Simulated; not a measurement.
A starting guess for TaN3:

```
CELL_PARAMETERS angstrom
      4.01230     0.00000     0.00000
      0.00000     4.01230     0.00000
      0.00000     0.00000     4.01230
ATOMIC_POSITIONS crystal
  Ta 0.00000 0.00000 0.00000
  N  0.00000 0.50000 0.00000
  N  0.50000 0.00000 0.00000
  N  0.00000 0.00000 0.50000
```

Task: What pressure does plane-wave PAW PBE find here?

Result: 8.1 GPa.

Task: Cell and atoms are relaxed under the start's symmetry. What changes?

Result: The volume grows by 5.1 % and the energy changes by -20 meV/atom; space group Pm-3m. Structure at the end of this first relaxation, on a coarse k-mesh:
```
CELL_PARAMETERS angstrom
      4.07935     0.00000     0.00000
      0.00000     4.07935     0.00000
      0.00000     0.00000     4.07935
ATOMIC_POSITIONS crystal
  Ta 0.00000 0.00000 0.00000
  N  0.00000 0.50000 0.00000
  N  0.50000 0.00000 0.00000
  N  0.00000 0.00000 0.50000
```

The start of the workflow was typed in or built on a structure type; neither database checked (COD, Materials Project) lists it. Whether it is the stable phase at ambient conditions was not checked. The PBE relaxation kept the symmetry of its start; whether a distortion lowers the energy is not shown. No spin polarisation was allowed. Its formation energy is positive at this level, so the cell may be metastable or incomplete. Scalar-relativistic: spin–orbit coupling is off unless named, which matters more the heavier the elements.

Potentials: the earlier of the program's two PAW sets.
